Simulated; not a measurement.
Molecular dynamics on a 1×1×1 supercell (3 atoms) of Na₂Te (Fm-3m), relaxed with r2SCAN. Forces come from PBE: Langevin thermostat and barostat (NPT), 1700 K, steps of 1.5 fs. Computed, non-magnetic; the trajectory is short and the cell small, so nothing here is a converged average.

```yaml
crystal:
  lattice:
    - [0.0, 3.6390756049, 3.6390756049]
    - [3.6390756049, 0.0, 3.6390756049]
    - [3.6390756049, 3.6390756049, 0.0]
  atoms:
    - { symbol: Na, position: [0.25, 0.25, 0.25] }
    - { symbol: Na, position: [0.75, 0.75, 0.75] }
    - { symbol: Te, position: [0.0, 0.0, 0.0] }
kpoints:
  mp_grid: { grid: [4, 4, 4] }
hamiltonian:
  xc: pbe
scf:
  occupations: { method: fermi_dirac, width: 0.146 }
md:
  ensemble: npt_langevin
  temperature: 1700
  timestep: 1.5
  n_steps: 30
  initial_velocities: maxwell_boltzmann
  seed: 9254
```

Command: `dft run input.yaml --threads 4 --pin off --max-ram 3686MiB --backend cpu --events-out ev --progress --plain --runs-dir out`. It took 55 s on 4 threads of Arm Neoverse V1 (shared host), load about 1.0 per core; peak host memory 0.52 GiB.

```tsv
step	t (fs)	T (K)	free energy F from step 0 (meV/atom)	kinetic energy (meV/atom)	pressure (GPa)	volume (Å³/atom)	largest force (eV/Å)
0	0	1133	0.0	146.5	0.95	32.13	0.00
1	1.5	842	0.2	108.8	0.83	32.12	0.04
2	3	905	0.8	117.0	0.88	32.10	0.08
3	4.5	1086	1.7	140.4	0.97	32.11	0.12
4	6	1144	2.9	147.8	0.99	32.13	0.16
5	7.5	1137	4.5	146.9	1.00	32.16	0.20
6	9	1299	6.4	167.9	1.05	32.22	0.25
7	10.5	1207	8.6	156.0	0.99	32.30	0.30
8	12	1467	11.3	189.7	1.08	32.40	0.35
9	13.5	1636	14.8	211.5	1.14	32.49	0.40
10	15	1680	18.9	217.1	1.16	32.58	0.46
11	16.5	1513	23.5	195.6	1.10	32.67	0.52
12	18	1109	28.1	143.4	0.95	32.74	0.57
13	19.5	1163	32.9	150.3	1.00	32.80	0.63
14	21	999	38.3	129.2	0.98	32.83	0.70
15	22.5	718	43.9	92.8	0.92	32.86	0.76
16	24	687	49.7	88.7	0.96	32.91	0.82
17	25.5	531	55.8	68.6	0.96	32.93	0.89
18	27	538	61.6	69.5	1.03	32.93	0.95
19	28.5	533	67.3	68.9	1.09	32.96	1.00
20	30	405	72.1	52.3	1.08	32.98	1.05
21	31.5	514	76.7	66.4	1.17	33.00	1.09
22	33	427	80.8	55.2	1.18	33.01	1.13
23	34.5	436	83.9	56.4	1.22	33.01	1.16
24	36	469	85.9	60.6	1.26	33.02	1.19
25	37.5	337	86.6	43.6	1.20	33.04	1.20
26	39	393	86.5	50.8	1.22	33.06	1.20
27	40.5	379	86.0	49.0	1.20	33.09	1.20
28	42	448	85.2	57.9	1.21	33.11	1.20
29	43.5	594	84.2	76.8	1.26	33.13	1.20
30	45	754	82.2	97.5	1.29	33.17	1.19
```

The temperature starts at 1133 K, is lowest at step 25 (337 K, 37.5 fs) and ends at 754 K. The first value is 2/3 of the setting, since velocities are drawn without the motion of the centre of mass and T is counted over all atoms.

Positions (Å) and forces (eV/Å) at step 30:
```
cell (Å): 0.000 3.678 3.678; 3.678 0.000 3.678; 3.678 3.678 0.000
Na   2.054   1.784   1.777    -0.353  -0.136   0.345
Na   5.675   5.585   5.820    -0.518  -0.582  -0.717
Te  -0.084  -0.140   0.014     0.871   0.719   0.372
```
